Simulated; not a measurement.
Question: Cu2Se in space group F-43m (No. 216; Cu on 4c, Cu on 4b, Se on 4a) is relaxed with PBE (plane waves, PAW). What lattice parameters of the conventional cell result?

Answer: a = 5.804 Å.

Question: Is it a metal or does it have a gap at this level?

Answer: No gap at this level.

The workflow started from an entry of the Crystallography Open Database (COD). Whether it is the stable phase at ambient conditions was not checked. The cell was relaxed with PBE under the symmetry of its start; whether a distortion lowers the energy is not shown. No spin polarisation was allowed. Scalar-relativistic: spin–orbit coupling is off unless named, which matters more the heavier the elements.

Potentials: the later of the program's two PAW sets.
